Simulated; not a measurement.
Ga$_{2}$Pt (cubic Laves (MgCu2 type)), relaxed with PBE (plane waves, PAW): a = b = c = 7.329 Å, α = β = γ = 90.00°.

```
Item                  Result
--------------------  ------
ΔH_f (eV/atom)          0.14
B₀ by P(V) fit (GPa)    98.5
```

Q: The same phase is relaxed and computed with r²SCAN in the same code. What are the cell and these values now?

A: a = b = c = 7.222 Å, α = β = γ = 90.00°.

* **ΔH_f (eV/atom)**: 0.17
* **B₀ by P(V) fit (GPa)**: 117

Constructed cells (a structure type filled with these elements, in neither database checked): Ga2Pt, cubic Laves (MgCu2 type). All cells were relaxed under the symmetry of their starts (and spin orders); stability against distortions was not tested throughout. Named crystals with no word on spin ran without spin polarisation. Scalar-relativistic: spin–orbit coupling is off unless named, which matters more the heavier the elements.

Potentials: the earlier of the program's two PAW sets. The files were generated under PBE; for other functionals the program regenerates the frozen cores, and for LDA and PBEsol the local potential too.

The program is a plane-wave DFT code.

Formation energies count from the lowest solids of the elements computed at the same level, not from gases.
